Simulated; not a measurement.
Problem. NiTe (NiAs type, space group No. 194) is relaxed with the unnamed program at the PBE level (PAW). What lattice parameters of the conventional cell result?

Solution. a = 4.030 Å, c = 5.290 Å.

Problem. Is it a metal or does it have a gap at this level?

Solution. No gap at this level.

Space group P6_3/mmc (NiAs type). The workflow started from an entry of the Crystallography Open Database (COD). Whether it is the stable phase at ambient conditions was not checked. The PBE relaxation kept the symmetry of its start; whether a distortion lowers the energy is not shown. The workflow began spin-polarised and lost its moments. Scalar-relativistic: spin–orbit coupling is off unless named, which matters more the heavier the elements.

Potentials: the later of the program's two PAW sets.
